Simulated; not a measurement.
A distorted cell of CaTiO$_{3}$ (cubic perovskite):

```yaml
crystal:
  lattice:
    - [3.84096, 0.00000, 0.00000]
    - [0.00000, 3.84096, 0.00000]
    - [0.00000, 0.00000, 3.84096]
  atoms:
    - { symbol: Ca, position: [0.00000, 0.00000, 0.00000] }
    - { symbol: Ti, position: [0.50000, 0.50000, 0.50000] }
    - { symbol: O, position: [0.00000, 0.50000, 0.50000] }
    - { symbol: O, position: [0.50000, 0.50000, 0.00000] }
    - { symbol: O, position: [0.50000, 0.00000, 0.57915] }
```

The numbers are results of PBEsol (plane waves to 420 eV, PAW, scalar-relativistic), not measurements. k mesh 7×7×7 (Γ-centred), Fermi-Dirac smearing 0.05 eV. Energies are smeared free energies. Compression counts positive. CaTiO3 is run without spin polarisation. CaTiO3 was relaxed with its symmetry unable to fall. This is a high-temperature form of CaTiO3.

**Question.** Predict the force on every atom, in eV/Å.

**Answer.** 
```json
[
 {"atom": "Ca1", "Fx": "0.000", "Fy": "0.000", "Fz": "-0.339"},
 {"atom": "Ti2", "Fx": "0.000", "Fy": "0.000", "Fz": "-0.108"},
 {"atom": "O3", "Fx": "0.000", "Fy": "0.000", "Fz": "-0.319"},
 {"atom": "O4", "Fx": "0.000", "Fy": "0.000", "Fz": "1.739"},
 {"atom": "O5", "Fx": "0.000", "Fy": "0.000", "Fz": "-0.973"}
]
```

**Question.** What is the stress tensor (GPa)?

**Answer.** 
```
  -0.23     0.00     0.00
   0.00    -1.92     0.00
   0.00     0.00     0.74
```
The pressure, a third of the trace, is -0.47 GPa.

**Question.** In it atom 5 sits (0.000, 0.000, 0.304) Å away from its relaxed site. What is its energy relative to the relaxed cell?

**Answer.** 133.4 meV/cell.

(A displaced cell: forces are minus the slopes of the energy, force constants its curvatures, and phonons follow from these.)
